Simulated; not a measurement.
**Si$_{3}$N$_{4}$: computed property card**

Si3N4:
```xyz
14
Lattice="7.6245 0.0000 0.0000 -3.8123 6.6030 0.0000 0.0000 0.0000 2.9104" Properties=species:S:1:pos:R:3 pbc="T T T"
Si    -1.3769     5.4546     2.1828
Si     5.1891     1.1485     0.7276
Si     2.2123     1.5349     0.7276
Si     1.6000     5.0682     2.1828
Si    -0.2231     2.6833     2.1828
Si     4.0353     3.9197     0.7276
N      0.0000     4.4020     2.1828
N      3.8123     2.2010     0.7276
N      4.8445     4.4240     2.1828
N     -1.0323     2.1790     0.7276
N     -1.4091     6.4075     0.7276
N      5.2213     0.1955     2.1828
N      1.3709     1.9835     2.1828
N      2.4413     4.6195     0.7276
```

Space group P6_3/m (No. 176); conventional cell a = b = 7.625 Å, c = 2.910 Å, α = β = 90.00°, γ = 120.00°.

Method: PBEsol in a plane-wave PAW code. Structure relaxed to zero pressure with the same functional. Other levels are named where they apply.

### Cell and energy

```yaml
volume_per_atom: 10.47 Å³
density: 3.18 g/cm³
Formation energy from the elements (no fitted shifts): -1.21 eV/atom
```

### Electronic structure

```yaml
band_gap: 4.19 eV (indirect)
valence_band_maximum: on the Γ–A line, 33 % of the way from Γ
conduction_band_minimum: at Γ
smallest_direct_gap_on_the_standard_path: 4.39 eV
electron_effective_mass: 0.22, 1.4, 1.4 mₑ (principal values)
hole_effective_mass: 0.82, 0.82, 1.8 mₑ (principal values)
HSE06 gap on the PBEsol cell: 5.76 eV
```

### Mechanics

```yaml
Bulk modulus (Birch–Murnaghan fit): 242 GPa
Pressure derivative B′: 3.7
Elastic constants (relaxed ions, GPa): C11 = 408, C12 = 191, C13 = 114, C33 = 532, C44 = 96.6
mechanical_stability: stable (all eigenvalues of C positive)
hill_bulk_and_shear_moduli: 242 and 118 GPa
Young's modulus: 304 GPa
Poisson's ratio: 0.29
debye_temperature_from_the_elastic_constants: 924 K
```

### Dielectric response

```yaml
Electronic dielectric constant ε∞ (DFPT): 4.29 (xx = yy), 4.37 (zz)
Static dielectric constant ε0 (ions relaxed, cell fixed): 8.29 (xx = yy), 8.25 (zz)
Born charges (a third of the trace): Si +3.38, N -2.55 to -2.53 e
```

### Phonons

```yaml
Highest zone-centre frequency (without LO–TO term): 1041 cm⁻¹
zone_centre_stability: no imaginary mode at Γ
dynamical_stability_on_the_path: stable (no imaginary branch)
zero_point_energy: 112.6 meV/atom
Vibrational entropy at 300 K: 9.3 J/(K·mol of atoms)
```

Symmetry was held in the PBEsol relaxation. The references are the lowest solids computed at this level, not always the standard phases (solids in place of the gases).

Potentials: the earlier of the program's two PAW sets. The files were generated under PBE; for other functionals the program regenerates the frozen cores, and for LDA and PBEsol the local potential too.
